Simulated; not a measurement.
LiC6 (space group P6/mmm)

Space group P6/mmm (No. 191); a = b = 4.3062 Å, c = 3.6815 Å, α = β = 90.00°, γ = 120.00°

```csv
atom,site,symmetry,x,y,z
Li,1a,6/mmm,0.0000,0.0000,0.0000
C,6k,m2m,0.3336,0.3336,0.5000
```

The volume is varied about the relaxed value V₀ at fixed cell shape. The atoms relax within the cell's symmetry.

All values below come from r2SCAN (plane waves to 500 eV, PAW, scalar-relativistic). k mesh 13×13×13 (Γ-centred), Fermi-Dirac smearing 0.05 eV. The energy includes the smearing's −TS. Compression counts positive. With the shape held, the modulus is that of even scaling; a crystal free to change shape is softer. LiC6 was relaxed with its symmetry unable to fall. This structure of LiC6 comes from the Materials Project and wasn't matched to a measured cell, so whether it has been observed is unchecked. ΔE is measured from the relaxed starting cell.

```csv
V (Å³/atom),ΔE (meV/atom),P (GPa)
7.601,79,32.4
7.813,43,22.9
8.024,18,14.3
8.235,4,6.8
8.446,0,0.0
8.657,4,-6.0
8.868,16,-11.4
9.079,34,-16.2
9.291,58,-20.5
```

Derived quantities:

* **Pressure at the smallest volume**: 32.4 GPa
* **Energy cost of the largest compression**: 79 meV/atom
* **Energy cost of the largest expansion**: 58 meV/atom
* **Bulk modulus at fixed cell shape B₀ (third-order Birch-Murnaghan fit)**: 255 GPa
* **Pressure derivative B₀′ (fit)**: 3.6
* **Equilibrium volume of the fit**: 8.45 Å³/atom
* **Pressure for 5 % compression (fit)**: 14.3 GPa

The 9 points together took roughly 6 core-minutes.

(Under strain, the slope of the energy per volume gives the stress and its curvature an elastic modulus.)
